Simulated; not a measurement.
Values for one crystal, relaxed and computed with r²SCAN (plane waves, PAW); other levels are named.

```yaml
volume_per_atom: 19.57 Å³
band_gap: 2.72 eV (direct)
valence_band_maximum: at Γ
conduction_band_minimum: at Γ
Hole effective mass, band 2 of 2 at the edge: 0.19 along x, 1.5 along z (mₑ)
Bulk modulus (Birch–Murnaghan fit): 78.5 GPa
HSE06 gap on the r²SCAN cell: 3.39 eV
```

**Question.** Which compound is it?
(A) ZnS, P6_3mc (Pearson symbol hP16)
(B) MnS, nearly rock salt
(C) CuF2, P2_1/c (Cu on 2b, F on 4e)
(D) Al2O3, bixbyite

**Answer.** A, ZnS, P6_3mc (Pearson symbol hP16)

The first step of the workflow began from a Materials Project structure, measured or hypothetical. Its sites differ from those of the usual phase in this space group: another stacking or structure type. The cell was relaxed with r²SCAN under the symmetry of its start; whether a distortion lowers the energy is not shown.

Potentials: the later of the program's two PAW sets.
